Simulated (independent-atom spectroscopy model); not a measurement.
# X-ray reflectivity of AlN / MgO

Simulated: specular X-ray reflectivity by Parratt recursion with Névot-Croce roughness and Henke factors; no beam divergence or background; θ is the grazing angle of incidence, not 2θ. Photon energy 8047.8 eV; layers from the top.

```csv
layer,density (g/cm³),thickness (nm),roughness of its top (nm)
AlN,2.79,6.55,0.4
MgO,3.58,substrate,0.49
```

```tsv
θ (°)	log₁₀ R
0.1	0.00
0.15	-0.01
0.2	-0.01
0.25	-0.03
0.3	-1.03
0.35	-1.87
0.4	-2.37
0.45	-2.52
0.5	-2.54
0.55	-2.56
0.6	-2.62
0.65	-2.71
0.7	-2.83
0.75	-2.98
0.8	-3.16
0.85	-3.36
0.9	-3.60
0.95	-3.84
1	-4.06
1.05	-4.18
1.1	-4.20
1.15	-4.18
1.2	-4.15
1.25	-4.14
1.3	-4.17
1.35	-4.23
1.4	-4.32
1.45	-4.44
1.5	-4.59
1.55	-4.77
1.6	-4.95
1.65	-5.12
1.7	-5.24
1.75	-5.27
1.8	-5.25
1.85	-5.23
1.9	-5.21
1.95	-5.23
2	-5.27
2.05	-5.33
2.1	-5.43
2.15	-5.55
2.2	-5.70
2.25	-5.85
2.3	-6.00
2.35	-6.12
2.4	-6.18
2.45	-6.19
2.5	-6.18
2.55	-6.18
```

The reflectivity stays below one half from 0.3° on. Away from its ends the grid shows 2 minima deeper than 0.02 in log₁₀ R, and log₁₀ R is -6.2 at 2.55°.
